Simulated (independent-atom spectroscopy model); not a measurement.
Simulated survey. Each area is atoms × Dirac-Hartree-Slater cross section × dipole angular factor (unpolarised light) × TPP-2M mean free path, with flat transmission and tabulated elemental binding energies, so there are no chemical shifts. The TPP-2M gap parameter is set to 0, which shortens the paths if the solid is an insulator. Listed are full shells bound by more than 14 eV, with kinetic energy above 150 eV and area above 1 % of the strongest (a doublet is listed only if both partners pass the cuts on binding and kinetic energy, and then whole if its stronger partner passes 1 %); Auger lines and the 2s levels of N, O and F are left out, and shallow levels are bands in real solids. Conditions: photon energy 1486.7 eV, 54.7° between source and analyser; density 5.7 g/cm³.

Q: Every element of the compound shows at least one peak. Which elements are present, and in what ratio?

```
binding energy (eV)  relative intensity
               16.9                13.3
               17.7                 9.3
               73.5                23.6
               77.5                 9.9
               79.8                 6.9
              122.9                 7.0
              161.3                 7.8
              172.4                 3.8
              232.3                 3.2
              443.9               100.0
              451.4                68.7
              665.3                57.6
              703.2                27.4
              726.6                47.1
              740.5                32.1
              827.2                17.6
             1003.0                16.9
             1071.0                 7.1
             1211.0                 3.8
```

In this model the signal per atom, relative to the largest, is 0.707 for the peak at 443.9, 1.00 for the peak at 726.6.

A: CsIn₃. Assignments: 16.9 In 4d5/2, 17.7 In 4d3/2, 73.5 In 4p, 77.5 Cs 4d5/2, 79.8 Cs 4d3/2, 122.9 In 4s, 161.3 Cs 4p3/2, 172.4 Cs 4p1/2, 232.3 Cs 4s, 443.9 In 3d5/2, 451.4 In 3d3/2, 665.3 In 3p3/2, 703.2 In 3p1/2, 726.6 Cs 3d5/2, 740.5 Cs 3d3/2, 827.2 In 3s, 1003.0 Cs 3p3/2, 1071.0 Cs 3p1/2, 1211.0 Cs 3s. Intensity over signal per atom gives In 100.0/0.707 ≈ 140, Cs 47.1/1.00 ≈ 47, in the ratio 3 : 1.
